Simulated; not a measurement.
**Bi2Te2PbS2: gradients before and after relaxing the atoms**

Start: a COD entry (perhaps calculated rather than measured), taken as it stands.

Space group R-3m:H (No. 166); a = 4.2701, c = 40.4129 Å, γ = 120.00°.

```
site  Wyckoff  site symmetry       x       y       z
  Bi       6c             3m  0.0000  0.0000  0.5814
  Te       6c             3m  0.0000  0.0000  0.8707
  Pb       3a            -3m  0.0000  0.0000  0.0000
   S       6c             3m  0.0000  0.0000  0.2913
```

One atom of each set is listed; the run and its k-mesh use a cell of 7 atoms with edges of 13.69, 13.69, 13.69 Å.

Level of theory: DFT, PBE, plane waves and PAW, scalar-relativistic, 420 eV cutoff, Γ-centred 8×8×8 k-points, Fermi–Dirac smearing 0.02 eV.

The largest force at the start is 0.060 eV/Å. Relaxing the ions at fixed cell moves them by 0.005 Å at most (atom 2, Bi) and 0.003 Å rms. End positions:

Bi (0.0000, 0.0000, 0.5815)
Te (0.0000, 0.0000, 0.8706)
Pb (0.0000, 0.0000, 0.0000)
S (0.0000, 0.0000, 0.2914)

```tsv
site	moved (Å)	first shell before	first shell after	V_zz before (10²¹ V/m²)	η before
Bi	0.005	3 S at 3.02 Å, 3 Te at 3.04 Å	3 S at 3.02 Å, 3 Te at 3.05 Å	-0.93	0.00
Te	0.002	3 Bi at 3.04 Å	3 Bi at 3.05 Å	0.35	0.00
Pb	0.000	6 S at 2.99 Å	6 S at 2.99 Å	0.90	0.00
S	0.001	3 Pb at 2.99 Å, 3 Bi at 3.02 Å	3 Pb at 2.99 Å, 3 Bi at 3.02 Å	0.053	0.00
```

**Question.** How do the gradients change?

**Answer.** 

```tsv
site	V_zz after	η after	change of V_zz
Bi	-0.95	0.00	-0.02
Te	0.78	0.00	+0.43
Pb	0.92	0.00	+0.02
S	0.004	0.00	-0.05
```

The largest change of V_zz is on Te, from 0.35 to 0.78. In per cent, |V_zz| changes by +2 on Bi, +2 on Pb (all sites that start above 0.5).

Spin–orbit coupling is left out, which by the program's warning shifts gradients at and beside heavy atoms such as Bi and Pb by some per cent, and by up to a factor of two. With a gap of 0.3 eV on this mesh, small gradients can still move by 0.1 × 10²¹ V/m² or more as the k-mesh gets denser.

Of two timed runs behind this (inputs of 7 atoms), the shorter took 1.7 min of wall time and the longer 5.3 min, on one thread of Arm Neoverse N1. Launch command: `dft run input.yaml --threads 1 --pin off --max-ram 3072MiB --backend cpu --events-out ev --progress --plain --runs-dir out`. The hosts were shared, so the times are rough. The program was a development build.
